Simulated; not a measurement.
## Is this Al₄Ni stable against decomposition?

Computed with DFT PBE, scalar-relativistic, plane waves, PAW. Settings: cutoff 420 eV, Γ-centred meshes spaced at most about 0.3 Å⁻¹, and about 0.25 Å⁻¹ or finer for metals (2π included), Gaussian smearing. No spin polarisation.

Energies over the elements count from the elements' standard structures at the same level, with no fitted energy shifts.

Temperature and zero-point effects are left out.

The competitors are the elements and 7 reference phases of this chemical system (from databases or known types: Al3Ni, Al3Ni2, Al3Ni5, Al4Ni3, AlNi, AlNi2, AlNi3), relaxed at the same level; other known phases may be missing.

The candidate was reached from: Al and Ni ordered on hcp sites.

```
CELL_PARAMETERS angstrom
2.82027 0.00000 0.00000
-1.41014 2.44243 0.00000
0.00000 0.00000 21.73797
ATOMIC_POSITIONS crystal
Al 0.33333 0.66667 0.67182
Al 0.33333 0.66667 0.89012
Al 0.33333 0.66667 0.10988
Al 0.33333 0.66667 0.32819
Al 0.33333 0.66667 0.50000
Al 0.66667 0.33333 0.77983
Al 0.66667 0.33333 0.00000
Al 0.66667 0.33333 0.22017
Ni 0.66667 0.33333 0.41329
Ni 0.66667 0.33333 0.58671
```

The lowest competing mixture at this composition:

```csv
phase,space group,source,share of atoms,ΔE_f (eV/atom)
Al,-,element,0.2000,0.000
Al3Ni,Pnma (No. 62),Materials Project,0.8000,-0.406
```

Question: What are the hull's energy here, the candidate's formation energy and its margin?

Answer: The hull lies at -0.325 eV/atom, the weighted sum of the last column. The candidate has -0.157 eV/atom, which is 168 meV/atom above it. The candidate matches no cell in the subsets of the Crystallography Open Database and the Materials Project at hand. It is metastable at best. Whether it is a true minimum wasn't tested by phonons.
